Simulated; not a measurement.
One crystal and one scan (energy against volume) at two levels, PBE (plane waves to 420 eV, PAW, scalar-relativistic) and PBEsol (plane waves to 420 eV, PAW, scalar-relativistic), each from its own relaxed cell and on its own mesh. The cell shown is that of PBE.

hypothetical Nb (diamond)

```
Nb
1.0
    0.00000     2.95268     2.95268
    2.95268     0.00000     2.95268
    2.95268     2.95268     0.00000
Nb
2
Direct
  0.25000   0.25000   0.25000
  0.00000   0.00000   0.00000
```

E(V) scan at fixed shape, V₀ the volume above. Symmetry pins the atoms to their sites.

Energies are smeared free energies. Nb is run without spin polarisation. Nb was placed on the diamond prototype; in this space group it isn't among the measured cells at hand, so it is a hypothetical phase, unless it forms under other conditions; the measured ambient cells at hand have space group No. 229. Nb was relaxed with its symmetry unable to fall. Percentages come from the unrounded values. Both scans cover V/V₀ from 0.940 to 1.060.

Results of PBE:

| Item | Result |
|---|---|
| Lattice constant a (Å) | 5.905 |
| Pressure at the smallest volume (GPa) | 4.8 |
| Energy cost of the largest compression (meV/atom) | 22 |
| Energy cost of the largest expansion (meV/atom) | 17 |
| Bulk modulus B₀ (third-order Birch-Murnaghan fit) (GPa) | 66.6 |
| Pressure for 5 % compression (fit) (GPa) | 3.8 |

Q: What does PBEsol give for the same quantities?

A: 
```json
[
 {"quantity": "Lattice constant a (Å)", "PBEsol": "5.806", "PBE − PBEsol": "+0.099 (+1.7 %)"},
 {"quantity": "Pressure at the smallest volume (GPa)", "PBEsol": "5.4", "PBE − PBEsol": "-0.6 (-12 %)"},
 {"quantity": "Energy cost of the largest compression (meV/atom)", "PBEsol": "24", "PBE − PBEsol": "-2 (-9 %)"},
 {"quantity": "Energy cost of the largest expansion (meV/atom)", "PBEsol": "19", "PBE − PBEsol": "-2"},
 {"quantity": "Bulk modulus B₀ (third-order Birch-Murnaghan fit) (GPa)", "PBEsol": "77.3", "PBE − PBEsol": "-10.7 (-14 %)"},
 {"quantity": "Pressure for 5 % compression (fit) (GPa)", "PBEsol": "4.4", "PBE − PBEsol": "-0.6 (-13 %)"}
]
```

PBE gives the higher value for: lattice constant a. PBE gives the lower value for: pressure at the smallest volume; bulk modulus B₀; pressure for 5 % compression. Neither level is exact: the differences show how much the result hangs on the functional.

(Under strain, the slope of the energy per volume gives the stress and its curvature an elastic modulus.)
